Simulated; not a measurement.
## Notes on CuAs

```
Cu As
1.0
     2.66815    2.66815    0.00000
    -2.66815    2.66815    0.00000
     0.00000    0.00000    5.33630
Cu As
2 2
Cartesian
  0.0000 0.0000 0.0000
  0.0000 2.6681 2.6681
  1.3341 1.3341 1.3341
  -1.3341 1.3341 4.0022
```

Single point with PBE, with U_eff = 3.07 eV on Cu d (all-electron-ortho-atomic projectors), collinear spin. Cutoff 420 eV, PAW datasets, 5×5×4 Γ-centred k mesh, fermi-dirac filling (width 0.044 eV).

The state carries no moments; the state need not be the lowest.

Metal or insulator?

It is a metal, with about 2.8 states/eV a cell as the mean within 0.25 eV of the Fermi level, mostly As p (78 %) and Cu d (14 %).

What do density and ELF say about some of the short contacts?

Cu–As at 2.31 Å: least valence density 0.53 e/Å³ and ELF 0.39 there. These are pseudo-fields; inside the PAW spheres they differ from the all-electron ones.

What does the stress say?

The pressure is 5.8 GPa (compression positive), so with the atoms held at these fractions the cell would first expand.

Give the Bader charges.

Bader charges in e: Cu +0.06, As -0.06. In the mean Cu gives up most and As takes most.

Origin: a known structure type with other elements, at an estimated volume, so it need not be a known compound. Caveats: the k mesh is coarse if the cell is a metal.

The run behind this (4 atoms in its input) took 87 s on one thread (processor not recorded). The program was a development build.
